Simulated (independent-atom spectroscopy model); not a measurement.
**X-ray fluorescence of Mg₂RuN₃**

Material: Mg₂RuN₃, density 4.096 g/cm³ (from a DFT-relaxed cell). Simulated primary fluorescence of a thick homogeneous sample (Sherman equation, xraylib cascade cross sections); no secondary enhancement or detector response. Only a fixed set of main lines is modelled (Kα, Kβ; from Sc Lℓ, Lη, Lα, Lβ1-4,6,15, Lγ1-3; from Gd Mα and Mβ, which are rough), and Siegbahn partners within 80 eV are merged at their weighted mean. Lines under 1 keV or 0.3 % are left out.

Input settings:

```yaml
task: "xrf"
elements: ["Mg", "Ru", "N"]
counts: [2, 1, 3]
density: 4.096   # g/cm^3
photon_energy: 12.0   # keV
incidence_angle: 90   # deg
take_off_angle: 30   # deg
```

Conditions: 12 keV photons, incidence 90°, take-off 30° from the surface.

```csv
energy (keV),assignment,relative intensity,depth (μm)
1.254,"Mg Kα1,2",3.5,0.53
2.253,Ru Lℓ,2.7,1.4
2.382,Ru Lη,0.95,1.6
2.558,"Ru Lα1,2",100.0,1.9
2.683,Ru Lβ1,41.6,2.1
2.755,"Ru Lβ3,4",19.3,2.3
2.763,Ru Lβ6,0.82,2.3
2.836,"Ru Lβ2,15",7.1,2.5
2.965,Ru Lγ1,1.4,1.2
3.181,"Ru Lγ2,3",1.6,1.1
```

The depth is the 1/e sampling depth of each line in this geometry.

No peak is listed for N: its lines are not excited, lie outside the range or fall under the cut.
